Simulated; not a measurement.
FeF2 (rutile, P4_2/mnm) under volume change, plane-wave PAW PBE, shape and atoms relaxed at each volume.

| V (Å³/atom) | E − E(relaxed) (meV/atom) | P (GPa) | gap on the k-mesh (eV) |
|---|---|---|---|
| 11.369 | 35.5 | 10.99 | 0.44 |
| 11.744 | ? | ? | ? |
| 12.119 | ? | ? | ? |
| 12.494 | 0.0 | -0.01 | 0.42 |
| 12.868 | 3.2 | -2.64 | 0.41 |
| 13.243 | 12.0 | -4.85 | 0.41 |
| 13.618 | 25.6 | -6.67 | 0.42 |

**Question.** Complete the blanks.

**Answer.** 
- 11.744, E − E(relaxed) (meV/atom): 14.9
- 11.744, P (GPa): 6.73
- 11.744, gap on the k-mesh (eV): 0.44
- 12.119, E − E(relaxed) (meV/atom): 3.5
- 12.119, P (GPa): 3.09
- 12.119, gap on the k-mesh (eV): 0.43

**Question.** What does a third-order Birch–Murnaghan fit give for V₀, B₀ and B′?

**Answer.** V₀ = 12.49 Å³/atom, B₀ = 94.3 GPa, B′ = 4.5.

The workflow started from an entry of the Crystallography Open Database (COD). Its standing as an ambient phase is unchecked. The cell was relaxed with PBE under the symmetry of its start, as lowered by the spin order; its stability against distortions is not shown here. Spin order of the final state: antiferromagnetic, chosen from 5 collinear starts compared on coarse meshes (ties went to the first, and starts can fall back to one state), not a proven ground state. No Hubbard U is applied.

Potentials: the later of the program's two PAW sets.
